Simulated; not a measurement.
**InP2H6NO6: 17O NMR of the central transition**

Cell: a measured structure from the Crystallography Open Database (COD) whose atoms were relaxed with PBE, the cell held.

```cif
data_InP2H6NO6
_symmetry_space_group_name_H-M 'P6_3mc'
_symmetry_Int_Tables_number 186
_cell_length_a 5.4705
_cell_length_b 5.4705
_cell_length_c 13.0895
_cell_angle_alpha 90.000
_cell_angle_beta 90.000
_cell_angle_gamma 120.000
loop_
_atom_site_label
_atom_site_type_symbol
_atom_site_symmetry_multiplicity
_atom_site_Wyckoff_symbol
_atom_site_fract_x
_atom_site_fract_y
_atom_site_fract_z
In In 2 b 0.6667 0.3333 0.3999
H3 H 2 b 0.3333 0.6667 0.6379
H5 H 2 a 0.0000 0.0000 0.4410
H7 H 6 c 0.4358 0.8716 0.2248
H13 H 2 b 0.3333 0.6667 0.1195
P15 P 2 b 0.3333 0.6667 0.5305
P17 P 2 a 0.0000 0.0000 0.3335
N N 2 b 0.3333 0.6667 0.1982
O21 O 6 c 0.8451 0.1549 0.2963
O27 O 6 c 0.4896 0.9792 0.5002
```

One atom of each set is listed.

Method: Kohn–Sham DFT, PBE, plane waves and PAW, scalar-relativistic, 420 eV cutoff, Γ-centred 5×5×2 k-points, Fermi–Dirac smearing 0.02 eV.

17O has I = 5/2 and Q = -25.58 mb (Pyykkö 2018); at 18.8 T its Larmor frequency is ν₀ = 108.6 MHz. Only the quadrupole interaction is simulated: positions count from each site's isotropic chemical shift, and J coupling is left out, as are shift anisotropy and dipolar coupling, which fast spinning averages.

Task: Give C_Q, η, the quadrupolar product P_Q = |C_Q|(1 + η²/3)^½, the second-order isotropic shift and the breadth of the pattern (fast magic-angle spinning) for each O site.

Result: 

| site | first shell | C_Q (MHz) | η | P_Q (MHz) | δ_QIS (ppm) | breadth (kHz) |
| --- | --- | --- | --- | --- | --- | --- |
| O21 | 1 P at 1.55 Å, 1 In at 2.17 Å, angle 123° | -5.26 | 0.53 | 5.50 | -15.4 | 3.88 |
| O27 | 1 P at 1.53 Å, 1 In at 2.13 Å, angle 157° | -6.44 | 0.29 | 6.53 | -21.7 | 5.40 |

δ_QIS = −(ν_Q²/30ν₀²)[I(I+1) − 3/4](1 + η²/3) × 10⁶ ppm with ν_Q = 3|C_Q|/[2I(2I−1)]; it falls as 1/B₀² in ppm, and the breadth as 1/B₀ in kHz.

At O27 V_zz points along the line of its two bonds (within 6°).

Without spin–orbit coupling (the program notes it for In) the gradients can shift by some per cent, and by up to a factor of two, as the program warns. The entry's hydrogen positions were far off; the other atoms hardly move on relaxation.

The relaxation (9 steps) took 4.3 min of wall time (4.3 min of CPU time) and 0.89 GiB at its peak, on 1 thread of Intel Xeon Platinum 8488C (Sapphire Rapids) (x86_64; 64 cores open to the job, memory cap 3.0 GiB, no GPU), a shared host with a load of 0.7 a core.
